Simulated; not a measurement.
Mg3Sb2:
```
CELL_PARAMETERS angstrom
      4.56806     0.00000     0.00000
     -2.28403     3.95606     0.00000
      0.00000     0.00000     7.24331
ATOMIC_POSITIONS crystal
  Sb 0.33333 0.66667 0.22872
  Sb 0.66667 0.33333 0.77128
  Mg 0.00000 0.00000 0.00000
  Mg 0.33333 0.66667 0.63365
  Mg 0.66667 0.33333 0.36635
```

Relaxed with r²SCAN. Special points in fractions of this cell's reciprocal vectors: Γ (0.000, 0.000, 0.000); M (0.500, 0.000, 0.000); K (0.333, 0.333, 0.000); A (0.000, 0.000, 0.500); L (0.500, 0.000, 0.500); H (0.333, 0.333, 0.500).

Problem. List the band energies nearest the valence-band maximum at these points for DFT-r²SCAN with PAW potentials.

Solution. In eV from the valence-band maximum; about four levels below and three above (degenerate sets whole), none deeper than 8.9 eV; points with the same levels are listed once.

| k | below | above |
|---|---|---|
| Γ | -1.15 -1.15 -0.41 -0.41 0.00 | 1.80 1.81 3.45 3.45 |
| M | -3.30 -2.37 -2.18 -0.95 | 0.83 2.46 2.48 |
| K | -3.63 -3.63 -2.61 -2.60 -2.60 | 0.60 4.64 4.77 4.77 |
| A | -0.83 -0.83 -0.76 -0.76 | 2.31 2.49 3.10 3.10 |
| L | -1.90 -1.72 -1.68 -1.56 | 0.91 1.69 2.19 |
| H | -4.02 -3.44 -1.03 -1.03 | 2.25 2.25 2.89 |

Space group P-3m1 (La2O3 or Ni2Al3 type). The cell was relaxed with r²SCAN under the symmetry of its start. Spin–orbit coupling is left out wherever it is not named.

Potentials: the later of the program's two PAW sets.
